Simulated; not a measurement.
An input:

Input:
```yaml
crystal:
  lattice:
    - [4.1529877699, 2.4573428054, 0.0]
    - [-4.1529877699, 2.4573428054, 0.0]
    - [-2.5999764397, 0.0, 5.2996699173]
  atoms:
    - { symbol: Li, position: [0.6358673484, 0.2474412726, 0.3271906444] }
    - { symbol: Li, position: [0.3641326516, 0.7525587274, 0.6728093556] }
    - { symbol: Li, position: [0.2474412726, 0.6358673484, 0.1728093556] }
    - { symbol: Li, position: [0.7525587274, 0.3641326516, 0.8271906444] }
    - { symbol: C, position: [0.0701042611, 0.0701042611, 0.75] }
    - { symbol: C, position: [0.9298957389, 0.9298957389, 0.25] }
    - { symbol: O, position: [0.3281918594, 0.3281918594, 0.75] }
    - { symbol: O, position: [0.6718081406, 0.6718081406, 0.25] }
    - { symbol: O, position: [0.0850325157, 0.7910137832, 0.8084014253] }
    - { symbol: O, position: [0.9149674843, 0.2089862168, 0.1915985747] }
    - { symbol: O, position: [0.7910137832, 0.0850325157, 0.6915985747] }
    - { symbol: O, position: [0.2089862168, 0.9149674843, 0.3084014253] }
kpoints:
  mp_grid: { grid: [7, 7, 5] }
  band_path:
    path:
      - [[0.0, 0.0, 0.0], [0.3585950942, 0.3585950942, 0.0]]  # Γ-C
      - [[-0.3585950942, 0.6414049058, 0.0], [-0.5, 0.5, 0.0], [0.0, 0.0, 0.0], [-0.5, 0.5, 0.5], [-0.2912954738, 0.7087045262, 0.5]]  # C_2-Y_2-Γ-M_2-D
      - [[0.2912954738, 0.2912954738, 0.5], [0.0, 0.0, 0.5], [0.0, 0.0, 0.0]]  # D_2-A-Γ
      - [[0.0, 0.5, 0.5], [0.0, 0.0, 0.0], [0.0, 0.5, 0.0]]  # L_2-Γ-V_2
      - [VBM, CBM]
    npoints: 12
basis: { xc_grid: 2 }
hamiltonian:
  xc: lda
  pseudopotentials: { kind: paw }
scf:
  n_extra_bands: 24
  convergence: { dr2_threshold: 0.0000000001 }
  occupations: { method: fixed }
checkpoint: { write: static.run }
output:
  forces: true
  stress: true
  eigenvalues: true
  cutoff_correction: 700 eV
  dos:
    e_range: [-15.0, 12.0]
    de: 0.05
    nscf_kmesh: { grid: [10, 10, 8] }
    projected: { site_lists: { cell: [C, Li, O] } }
```

Question: How many symmetry operations and irreducible k-points will the run report?

Answer: 4 operations, 72 of 245 k-points.

Question: With a cutoff of 420 eV, how many plane waves at Γ?

Answer: 2091.

It took very roughly 4 core-minutes on shared server cores.

Space group C2/c. The workflow started from a Materials Project entry (that database holds measured and hypothetical structures alike); the Crystallography Open Database files this formula in space group No. 15, but the cells were not matched. Its standing as an ambient phase is unchecked. The cell was relaxed with LDA under the symmetry of its start; its stability against distortions is not shown here.

Potentials: the later of the program's two PAW sets.

The program is a plane-wave DFT code.
